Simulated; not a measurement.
**Calculated with an electronic-structure code: ScCd, settings compared**

The command:

```bash
dft run input.yaml --threads 1 --pin off --max-ram 2560MiB --backend cpu --events-out ev --progress --plain --runs-dir out
```

input.yaml:

```yaml
crystal:
  lattice:
    - [0.0, 2.614028, 2.614028]
    - [2.614028, 0.0, 2.614028]
    - [2.614028, 2.614028, 0.0]
  atoms:
    - { symbol: Sc, position: [0.5, 0.5, 0.5] }
    - { symbol: Cd, position: [0.0, 0.0, 0.0] }
  symmetry: { tolerance: 0.0003 }
kpoints:
  mp_grid: { grid: [6, 6, 6], shift: [0, 0, 0] }
magnetization:
  spin_polarized: false
scf:
  occupations: { method: fermi_dirac }
hamiltonian:
  pseudopotentials: { kind: paw }
  xc: r2scan
basis:
  ecutwfc: 500
output:
  forces: true
  stress: true
  eigenvalues: true
```

Origin of the cell: a known structure type with other elements, at an estimated volume, so it need not be a known compound.

The smearing width isn't typed, so it takes its default of 0.1 eV.

Output of this run (shortened):

```
Pseudopotentials: kind: paw
Pseudopotential: Sc, paw, valence charge 11, recommended cutoff 500 eV (meta_gga), Sc.paw
Pseudopotential: Cd, paw, valence charge 20, recommended cutoff 500 eV (meta_gga), Cd.paw
Functional definition: r2SCAN
  exchange = r2scan_x(k0 = k0, k1 = k1, a1 = a1)
  correlation = r2scan_c
Crystal: 2 atoms, lattice volume = 35.724 Å³
Basis set: ecut = 500 eV, 893 PW (Γ), exchange–correlation on 108×108×108 points (64 copies of the dense FFT grid, shifted against one another)
Bands: 20, of which v1, the nominal top of the filled ones, is band 16 counted from 1 (15 counted from 0)
Symmetry: 48 space group operations
Space group: Fm-3m (ITA 225), of the structure as read, at distance tolerance 9.9e-4 Å
[… 7 lines left out …]
Initial density: superposition of atomic densities (neutral atoms: chi_scale 0, normalization atom), corrected by the library's trained network
Functional: x = r2scan, c = r2scan; τ floored in thin density (d = 2e-4 eV/Å³)
SCF iter   1: F=—  HF=-10407.305697 eV  Δρ=1.07e-2  dr2=4.47e-2  dr2_τ=1.40e-2
SCF iter   2: F=—  HF=-10407.360031 eV  Δρ=5.68e-3  dr2=8.42e-3  dr2_τ=1.37e-3
SCF iter   3: F=—  HF=-10407.358092 eV  Δρ=2.37e-3  dr2=6.76e-4  dr2_τ=8.10e-5
SCF iter   4: F=—  HF=-10407.358575 eV  Δρ=5.98e-4  dr2=9.07e-5  dr2_τ=7.42e-6
SCF iter   5: F=—  HF=-10407.358548 eV  Δρ=8.72e-5  dr2=2.18e-6  dr2_τ=1.72e-7
SCF iter   6: F=—  HF=-10407.358549 eV  Δρ=3.06e-5  dr2=2.32e-7  dr2_τ=2.31e-8
SCF iter   7: F=-10407.358549 eV  HF=-10407.358549 eV  Δρ=6.18e-6  dr2=1.00e-8  dr2_τ=4.54e-10
SCF 1 converged in 7 iterations: F = -10407.358549 eV  dr2 = 1.00e-8
SCF converged after 7 iterations
Free energy (F): -10407.358549 eV
Harris-Foulkes:  -10407.358549 eV  (|F-HF|=1.65e-9)
Internal energy: -10407.311065 eV  (E = F + TS)
E sigma→0 (E₀):  -10407.334807 eV
Entropy (-TS):   -0.047484 eV (-23.742 meV/atom)
Fermi energy:    15.942022 eV
--- Per-component energies (eV) ---
  E_band       = -510.156414
  E_kinetic    = 777.894514
  E_local      = -3658.656636  (includes V_loc(G=0)·N_el)
  E_nonlocal   = 113.544528
  E_hartree    = 1651.770151
  E_xc         = -274.248572
  E_vxc        = -396.833480  (∫ρ·V_xc dr)
  E_paw        = -5066.873242  (= ΣΔE_a)
  E_vpaw       = -677.365959  (= ΣTr[D̂ρ^β])
  E_aug_tail   = 0.000011  (compensation charges beyond the density's cutoff)
  E_vtau       = 27.723703  (kinetic-family band-sum trace: ∫τ·v_τ [+ j·A + Jᵃ·Aᵃ] dr)
  E_ewald      = -3949.938557
  E_core_change = -0.803263  (= ΣΔE_core)
  E_smearing   = -0.047484  (= −TS)
  Σ components = -10407.358549   (vs F -10407.358549, Δ=0.00e0)
--- Forces (eV/Å), atoms counted from 1 ---
  atom   1  Sc     0.000000     0.000000    -0.000000
  atom   2  Cd    -0.000000     0.000000    -0.000000
  max |Σ_I F_I| component: 0.0 eV/Å
--- Stress (GPa, compression-positive) ---
       36.678855       0.000000       0.000000
        0.000000      36.678855      -0.000000
       -0.000000      -0.000000      36.678855
  P = ⅓ Tr σ = 36.6789 GPa (366.789 kbar)
```

The same input was run again with these changes:

1. `scf.occupations.method` fermi_dirac → methfessel_paxton; `scf.occupations.width` default → 0.05
2. `scf.n_extra_bands` default → 16; `magnetization` { spin_polarized: false } → { spin_polarized: true } (starts: ferro); typed moments: Sc1 2, Cd2 2
3. `scf.lower_state_search` default → standard
4. `hamiltonian.hubbard` default → { sites: [{ species: Sc, l: d, u_eff: 8.0 }], double_counting: fll }; `scf.occupations.method` fermi_dirac → gaussian; `scf.occupations.width` default → 0.01

```
 run        end  SCF iterations  P (GPa)  max force component (eV/Å)  gap on mesh (eV)  moment (μB)  ΔE(σ→0) (meV/atom)
base  converged               7    36.68                       0.000              none            –                   0
   1  converged               7    36.57                       0.000              none            –                1.85
   2  converged              17    36.68                       0.000              none         0.00                0.00
   3  converged               7    36.68                       0.000              none            –                0.00
   4  converged              37    53.02                       0.000              none            –                   –
```

Energies are compared only where functional, datasets, charge and starting cell are the same.

Caveats of the base run: no moments, though an odd count or open d shells may carry them; the given cell is far from equilibrium, with atoms too close or a volume far off; the k mesh is coarse if the cell is a metal.

Run 2: a starting moment was lost; typed moments were cut to what the open shells hold.

The base run ran for 1.4 s on 1 thread of Intel(R) Xeon(R) 6975P-C (Granite Rapids) (shared host), peak memory 0.4 GiB, from the program's own first density.
